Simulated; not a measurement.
PbF2:
```cif
data_F2Pb
_chemical_formula_sum 'Pb1 F2'
_space_group_name_H-M_alt 'P 1'
_space_group_IT_number 1
_cell_length_a 4.20403
_cell_length_b 4.20403
_cell_length_c 4.20403
_cell_angle_alpha 60.000
_cell_angle_beta 60.000
_cell_angle_gamma 60.000
loop_
_space_group_symop_operation_xyz
  'x, y, z'
loop_
_atom_site_label
_atom_site_type_symbol
_atom_site_fract_x
_atom_site_fract_y
_atom_site_fract_z
_atom_site_occupancy
Pb1 Pb 0.00000 0.00000 0.00000 1
F1 F 0.25000 0.25000 0.25000 1
F2 F 0.75000 0.75000 0.75000 1
```

Relaxed with r²SCAN+D4.

Question: Decompose the optical modes at the zone centre into irreducible representations, and say which are infrared and Raman allowed.

Answer: Point group m-3m: Γ_opt = T1u + T2g. Infrared: T1u. Raman: T2g.

Question: Assign frequencies (DFPT, r²SCAN+D4 (plane waves, PAW); without the LO–TO term).

Answer: T1u 97, T2g 245 cm⁻¹.

Space group Fm-3m (fluorite). The cell was relaxed with r²SCAN+D4 under the symmetry of its start; phonons on a q-mesh show no instability. Scalar-relativistic: spin–orbit coupling is off unless named, which matters more the heavier the elements.

Potentials: the later of the program's two PAW sets.
